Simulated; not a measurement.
Input file for the unnamed code:

Unnamed-code input:
```yaml
crystal:
  lattice:
    - [0.0, 2.8410193275, 2.8410193275]
    - [2.8410193275, 0.0, 2.8410193275]
    - [2.8410193275, 2.8410193275, 0.0]
  atoms:
    - { symbol: V, position: [0.0, 0.0, 0.0], spin: 3.12 }
    - { symbol: V, position: [0.25, 0.25, 0.25], spin: 3.12 }
kpoints:
  mp_grid: { grid: [12, 12, 12] }
  band_path:
    path:
      - [[0.0, 0.0, 0.0], [0.5, 0.0, 0.5], [0.625, 0.25, 0.625]]  # Γ-X-U
      - [[0.375, 0.375, 0.75], [0.0, 0.0, 0.0], [0.5, 0.5, 0.5], [0.5, 0.25, 0.75], [0.5, 0.0, 0.5]]  # K-Γ-L-W-X
    npoints: 18
hamiltonian:
  xc: r2scan
  pseudopotentials: { kind: paw }
magnetization: { spin_polarized: true }
scf:
  n_extra_bands: 12
  convergence: { dr2_threshold: 0.0000000001 }
  occupations: { method: gaussian, width: 0.1 }
checkpoint: { write: metal.run }
output:
  forces: true
  stress: true
  eigenvalues: true
  cutoff_correction: 700 eV
  dos:
    e_range: [-15.0, 12.0]
    de: 0.05
    nscf_kmesh: { grid: [19, 19, 19] }
    projected: { site_lists: { cell: [V] } }
```

Output (shortened):

```
WARN where an SCF of this run starts from atoms to list the orders of its open shells, V (sites 0, 1, from 0) starts with 3.00 μB on its 3d shell, in the place …
Pseudopotentials: kind: paw
Pseudopotential: V, paw, valence charge 13
Functional definition: r2SCAN
Crystal: 2 atoms, lattice volume = 45.862 Å³
Basis set: ecut = 500 eV, 1211 PW (Γ), exchange–correlation on 120×120×120 points (64 copies of the dense FFT grid, shifted against one another)
Bands: 25, of which v1, the nominal top of the filled ones, is band 13 counted from 1 (12 counted from 0)
Symmetry: 48 space group operations
Space group: Fd-3m (ITA 227), of the structure as read, at distance tolerance 3.6e-5 Å
k-points: 72 of 1728
PAW frozen core: V, regenerated for the run's functional
Initial density: superposition of atomic densities (chi_scale 0.1, normalization cell)
Starting moments: Σ|m| = 6.24 μB on 2 of 2 sites
Initial wavefunctions: pseudopotential atomic-orbital guess
Eigensolver: davidson
Functional: x = r2scan, c = r2scan; τ floored in thin density (d = 2e-4 eV/Å³)
iter 1 solved again at ethr=2.87e-4 eV; its pass at ethr=3.10e-3 eV (dr2=7.47e-2 eV) is discarded
SCF iter   1: F=—  HF=-5828.325594 eV  |F-HF|=—  |Δ(HF+E_count)|=         —  Δρ=3.32e-2 (↑3.32e-2 ↓1.70e-2)  dr2=1.02e-1  dr2_τ=8.53e-3  dr2_m=2.54e-1  M=5.867 μB ∫|m|=5.884 μB  β_m=1.00  ethr=2.87e-4  ⟨swp⟩=2.2  Hψ=20468  notcnv=0
Mixer restart at iter 1: flushing history
all-band conjugate gradients solve this SCF's bands
preconditioner: auto → Kerker (q_TF=auto, 2.482 Å⁻¹)
spin=Collinear: Kerker preconditioning applied to the charge; magnetization (m = ρ↑ − ρ↓) channel mixes plain (no charge-response kernel on spin).
SCF iter   2: F=—  HF=-5829.795164 eV  |F-HF|=—  |Δ(HF+E_count)|=         —  Δρ=6.53e-2 (↑6.53e-2 ↓3.49e-2)  dr2=5.38e-1  dr2_τ=3.94e-2  dr2_m=1.02e0  M=4.181 μB ∫|m|=4.242 μB  β_m=1.00  ethr=5.96e-5  ⟨swp⟩=3.2  Hψ=9537  notcnv=0  defer=61
Mixer restart at iter 2: flushing history
SCF iter   3: F=—  HF=-5829.730525 eV  |F-HF|=—  |Δ(HF+E_count)|=   6.46e-2  Δρ=7.27e-2 (↑7.27e-2 ↓1.97e-2)  dr2=1.52e0  dr2_τ=4.52e-2  dr2_m=8.18e-1  M=5.529 μB ∫|m|=5.588 μB  β_m=0.93  ethr=2.93e-5  ⟨swp⟩=3.8  Hψ=10162  notcnv=0  defer=413
SCF iter   4: F=—  HF=-5829.807288 eV  |F-HF|=—  |Δ(HF+E_count)|=   7.68e-2  Δρ=3.89e-2 (↑3.89e-2 ↓9.95e-3)  dr2=7.73e-1  dr2_τ=1.07e-2  dr2_m=1.75e-1  M=6.208 μB ∫|m|=6.284 μB  β_m=1.00  ethr=2.93e-5  ⟨swp⟩=3.0  Hψ=7842  notcnv=0  defer=504  κ⁻¹=1.0e0(r=1)
SCF iter   5: F=—  HF=-5829.577813 eV  |F-HF|=—  |Δ(HF+E_count)|=   2.29e-1  Δρ=2.01e-2 (↑1.47e-2 ↓2.01e-2)  dr2=8.28e-2  dr2_τ=5.15e-3  dr2_m=1.17e-1  M=6.531 μB ∫|m|=6.646 μB  β_m=1.00  ethr=2.93e-5  ⟨swp⟩=3.7  Hψ=9286  notcnv=0  defer=482  κ⁻¹=1.7e-2(r=2)
SCF iter   6: F=—  HF=-5829.822173 eV  |F-HF|=—  |Δ(HF+E_count)|=   2.44e-1  Δρ=1.09e-2 (↑1.09e-2 ↓4.37e-3)  dr2=6.56e-2  dr2_τ=9.17e-4  dr2_m=1.94e-2  M=6.304 μB ∫|m|=6.420 μB  β_m=1.00  ethr=2.93e-5  ⟨swp⟩=2.0  Hψ=7276  notcnv=0  defer=468  κ⁻¹=1.3e-2(r=3)
SCF iter   7: F=—  HF=-5829.804857 eV  |F-HF|=—  |Δ(HF+E_count)|=   1.73e-2  Δρ=3.06e-3 (↑2.90e-3 ↓3.06e-3)  dr2=1.16e-2  dr2_τ=2.59e-4  dr2_m=4.05e-4  M=6.334 μB ∫|m|=6.460 μB  β_m=1.00  ethr=2.93e-5  ⟨swp⟩=2.0  Hψ=6736  notcnv=0  defer=468  κ⁻¹=1.0e-3(r=4)
SCF iter   8: F=—  HF=-5829.800133 eV  |F-HF|=—  |Δ(HF+E_count)|=   4.72e-3  Δρ=2.11e-3 (↑1.24e-3 ↓2.11e-3)  dr2=1.41e-3  dr2_τ=9.07e-5  dr2_m=8.59e-4  M=6.275 μB ∫|m|=6.399 μB  β_m=1.00  ethr=6.78e-6  ⟨swp⟩=2.0  Hψ=6828  notcnv=0  defer=468  κ⁻¹=1.8e-4(r=5)
SCF iter  21: F=-5829.805631 eV  HF=-5829.805631 eV  |F-HF|=1.46e-10  |Δ(HF+E_count)|=  1.05e-10  Δρ=2.00e-7 (↑2.00e-7 ↓1.63e-7)  dr2=1.29e-12  dr2_τ=5.89e-13  dr2_m=1.33e-11  M=6.298 μB ∫|m|=6.423 μB  ethr=1.00e-12  ⟨swp⟩=6.8  Hψ=14117  notcnv=0
SCF 1 converged in 21 iterations: F = -5829.805631 eV  dr2 = 1.29e-12
Stability not checked (another_mixer)
NSCF: frozen V_eff on 110 k-points
NSCF: frozen V_eff on 220 k-points
SCF converged after 21 iterations
Magnetization: 6.2976 μB (16.1488 up, 9.8512 down)
Absolute magnetization: 6.4230 μB (∫|ρ↑−ρ↓|, with the PAW one-centre terms)
Spin contamination: 0.0803 ħ² per cell (⟨S²⟩ above its minimum at these occupations)
Per-site moments (μB) at R_I (Å): [(2.4878913395675686, 1.0149129004812525), (2.487891339567568, 1.0149129004812525)]
Free energy (F): -5829.805631 eV
Harris-Foulkes:  -5829.805631 eV  (|F-HF|=1.46e-10)
Internal energy: -5829.796976 eV  (E = F + TS)
E sigma→0 (E₀):  -5829.801304 eV
Entropy (-TS):   -0.008655 eV (-4.327 meV/atom)
Estimated correction to a cutoff of 700 eV: -0.005082 eV
Fermi energy:    8.910404 eV
--- Per-component energies (eV) ---
  E_band       = -526.991217
  E_kinetic    = 668.334876
  E_local      = -2869.309284  (includes V_loc(G=0)·N_el)
  E_nonlocal   = -77.271364
  E_hartree    = 1256.101566
  E_xc         = -248.216117
  E_vxc        = -363.442367  (∫ρ·V_xc dr)
  E_paw        = -2251.812934  (= ΣΔE_a)
  E_vpaw       = -423.453530  (= ΣTr[D̂ρ^β])
  E_aug_tail   = 0.000379  (compensation charges beyond the density's cutoff)
  E_vtau       = 25.946941  (kinetic-family band-sum trace: ∫τ·v_τ [+ j·A + Jᵃ·Aᵃ] dr)
  E_ewald      = -2307.092537
  E_core_change = -0.531562  (= ΣΔE_core)
  E_smearing   = -0.008655  (= −TS)
  E_closure    =  0.000000  (closes the sum)
  Σ components = -5829.805631   (vs F -5829.805631, Δ=0.00e0)
  [band-id]    e_kinetic+e_local+e_nonlocal+2·e_hartree+e_vxc+e_vpaw+e_augmentation_tail+e_vtau = -526.991215   (vs E_band -526.991217, Δ=1.07e-6)
--- Forces (eV/Å), atoms counted from 1 ---
  atom   1  V      0.00000000     0.00000000     0.00000000
  atom   2  V      0.00000000     0.00000000     0.00000000
  max |Σ_I F_I| component: 2.78e-17 eV/Å
--- Stress (GPa, compression-positive) ---
        0.000419       0.000000       0.000000
        0.000000       0.000419       0.000000
        0.000000       0.000000       0.000419
  P = ⅓ Tr σ = 0.0004 GPa (0.004 kbar)
  The stress holds the Pulay correction. Without it, at fixed plane waves, as pw.x and ABINIT print it: P = -0.0822 GPa
  The stress includes an estimate of the error left by incomplete SCF convergence (largest component  0.0000 GPa …
--- Band table (eV; the first three rows and the last of 144) ---
  k-point 0 ↑: bands = ["-59.3847", "-59.0526", "-32.2849", "-32.2849", "-32.2849", "-31.7373", "-31.7373", "-31.7373", "2.5681", "6.3298", "6.3298", "6.3437", "6.3437", "6.3437", "8.5000", "8.5000", "8.5000", "10.0990", "10.0990", "19.4409", "19.4409", "19.4409", "19.7024", "19.7024", "19.7024"]
  k-point 1 ↑: bands = ["-59.3805", "-59.0568", "-32.2892", "-32.2892", "-32.2840", "-31.7389", "-31.7329", "-31.7329", "2.6793", "6.1875", "6.1875", "6.3503", "6.5216", "6.5216", "8.4130", "8.4889", "8.4889", "10.0969", "10.0969", "17.6230", "18.7318", "18.7318", "20.1885", "20.4810", "20.4810"]
  k-point 2 ↑: bands = ["-59.3685", "-59.0691", "-32.3008", "-32.3008", "-32.2815", "-31.7432", "-31.7213", "-31.7213", "3.0048", "6.1000", "6.1000", "6.3758", "6.6933", "6.6933", "8.1688", "8.4800", "8.4800", "10.0848", "10.0848", "15.6803", "17.9803", "17.9803", "19.7006", "21.2163", "21.2163"]
  k-point 71 ↓: bands = ["-55.9939", "-55.9939", "-29.1049", "-29.1049", "-28.7549", "-28.7549", "-28.4029", "-28.4029", "7.7212", "7.7212", "10.0894", "10.0894", "10.5651", "10.5651", "10.6995", "10.6995", "13.3895", "13.3895", "13.4572", "13.4572", "13.6481", "13.6481", "22.3618", "22.3618", "24.3927"]
  band table: 25 of 25 bands, residual norms ≤ 1.0e-3 eV
```

Cost: around 80 core-seconds (rough) on shared cores.

The start of the workflow was typed in or built on a structure type; neither database checked (COD, Materials Project) lists it. It is not the phase usual at ambient conditions (space group No. 229). Symmetry was held in the r²SCAN relaxation; its stability against distortions is not shown here. Magnetic state: ferromagnetic, chosen from 4 collinear starts compared on coarse meshes (ties went to the first, and starts can fall back to one state), not a proven ground state. Other orbital occupations within this spin state were not tried.

Potentials: the later of the program's two PAW sets.

The unnamed code is a plane-wave DFT program.
